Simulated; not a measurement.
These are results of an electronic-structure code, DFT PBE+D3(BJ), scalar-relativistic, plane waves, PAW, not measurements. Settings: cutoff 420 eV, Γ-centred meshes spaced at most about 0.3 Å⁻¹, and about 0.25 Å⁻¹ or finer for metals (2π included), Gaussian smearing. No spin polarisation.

These are static total energies at zero pressure.

Two relaxed structures of TaO2:

A.

Space group P6_3/mmc (No. 194). a = 3.025 Å, b = 3.025 Å, c = 10.297 Å, α = 90.00°, β = 90.00°, γ = 120.00°
| atom | site | symmetry | x | y | z |
| --- | --- | --- | --- | --- | --- |
| Ta | 2a | -3m. | 0.0000 | 0.0000 | 0.0000 |
| O | 4f | 3m. | 0.3333 | 0.6667 | 0.8907 |

B.

Space group R-3m:H (No. 166). a = 3.036 Å, b = 3.036 Å, c = 14.035 Å, α = 90.00°, β = 90.00°, γ = 120.00°
```csv
atom,site,symmetry,x,y,z
Ta,3b,-3m,0.6667,0.3333,0.8333
O,6c,3m,0.0000,0.0000,0.7539
```

Question: Which form is favoured at zero pressure, and by what margin per atom?

Answer: B is lower, by 21 meV/atom. A has space group P6_3/mmc (No. 194), 13.6 Å³/atom and no gap on its mesh; B has the cadmium chloride type, space group R-3m (No. 166), 12.4 Å³/atom and no gap. In A, Ta has 6 O at 2.08 Å and 6 Ta at 3.03 Å; around O lie 3 Ta at 2.08 Å. In B, around Ta lie 6 O at 2.08 Å and 6 Ta at 3.04 Å; O is surrounded by 3 Ta at 2.08 Å. Both come from invented guesses.

The k mesh leaves some 4 meV/atom of noise in the energy of each metallic cell. These runs have no spin–orbit coupling, which can matter for Ta. In R-3m an odd number of electrons in the primitive cell allows no gap without spin; a larger cell or a magnetic state could open one. A magnetic state wasn't ruled out in cells without spin, among them R-3m. Cells relaxed within their symmetry can be saddle points.
